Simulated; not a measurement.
A starting guess for SiO:

```xyz
8
Lattice="8.9573 0.0000 0.0000 0.0000 2.9937 0.0000 0.0000 0.0000 3.7581" Properties=species:S:1:pos:R:3 pbc="T T T"
Si     7.8130     0.7484     1.3788
Si     1.1443     2.2453     2.3793
Si     5.6230     2.2453     3.2579
Si     3.3344     0.7484     0.5002
O      5.8655     0.7484     1.9346
O      3.0918     2.2453     1.8235
O      7.5705     2.2453     0.0556
O      1.3869     0.7484     3.7025
```

Question: What pressure and largest force component does plane-wave PAW PBE+D3(BJ) find here?

Answer: -12.0 GPa and 1.34 eV/Å.

Question: Cell and atoms are relaxed under the start's symmetry. What changes?

Answer: The volume shrinks by 6.6 % and the energy changes by -454 meV/atom; space group Pnma. Structure at the end of this first relaxation, on a coarse k-mesh:
```xyz
8
Lattice="8.0429 0.0000 0.0000 0.0000 2.5882 0.0000 0.0000 0.0000 4.5219" Properties=species:S:1:pos:R:3 pbc="T T T"
Si     7.0424     0.6470     2.5881
Si     1.0005     1.9411     1.9338
Si     5.0220     1.9411     4.8490
Si     3.0210     0.6470    -0.3272
O      5.9704     0.6470     4.0548
O      2.0725     1.9411     0.4670
O      6.0940     1.9411     1.7939
O      1.9489     0.6470     2.7279
```

The start of the workflow was typed in or built on a structure type; neither database checked (COD, Materials Project) lists it. Its standing as an ambient phase is unchecked. The cell was relaxed with PBE+D3(BJ) under the symmetry of its start; whether a distortion lowers the energy is not shown.

Potentials: the earlier of the program's two PAW sets.
